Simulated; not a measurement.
## AcI2 in the fluorite structure

Method: PBEsol, scalar-relativistic; no spin polarisation; PAW, 600 eV, Γ-centred 8×8×8 mesh, 0.05 eV Gaussian smearing; PAW files: the program's generated set soft_2.

```
Ac I
1.0
     0.00000    3.93167    3.93167
     3.93167    0.00000    3.93167
     3.93167    3.93167    0.00000
Ac I
1 2
Direct
  0.00000 0.00000 0.00000
  0.25000 0.25000 0.25000
  0.75000 0.75000 0.75000
```

The structure was built from a prototype; whether the compound forms in it isn't claimed.

The run above is the reference. The same cell was run again with other input settings; several of them aren't fit for production, so the rows show the settings' effect and aren't properties of the material.

```tsv
keys changed	outcome	ΔE (meV/atom)	P (GPa)	gap on the mesh (eV)	cell moment (μB)	largest force component (eV/Å)	SCF iterations	rough core-seconds	new warnings
none (reference)	converged	0.0	0.0	metal	–	0.000	–	–	–
scf.occupations.method: "gaussian" → "cold"; scf.occupations.width: 0.05 → 0.01; scf.convergence.dr2_threshold: 1e-06	converged	-0.1	0.0	metal	–	0.000	11	24	force scf threshold loose; stress scf threshold loose
```

ΔE is the energy with the smearing extrapolated to zero. It is left out where the change alters the Hamiltonian or the spin treatment. The varied runs start from atomic densities (corrected by the program's trained start where that serves), with the default search for lower states unless a row changes it.

(1) What happens with these changes: kpoints.mp_grid.grid: [8, 8, 8] → [5, 5, 5]; hamiltonian.hubbard: {"sites": [{"species": "Ac", "l": "f", "u_eff": 6.0}], "double_counting": "fll"}?

Answer:

(1) outcome converged, P (GPa) 2.2, gap on the mesh (eV) metal, largest force component (eV/Å) 0.000, SCF iterations 12, rough core-seconds 15, new warnings filled band counts differ across k points.

Of the reference: Spin–orbit coupling, which matters for such heavy elements, is left out. The cell is a metal with an odd number of electrons, and spin polarisation wasn't tried.
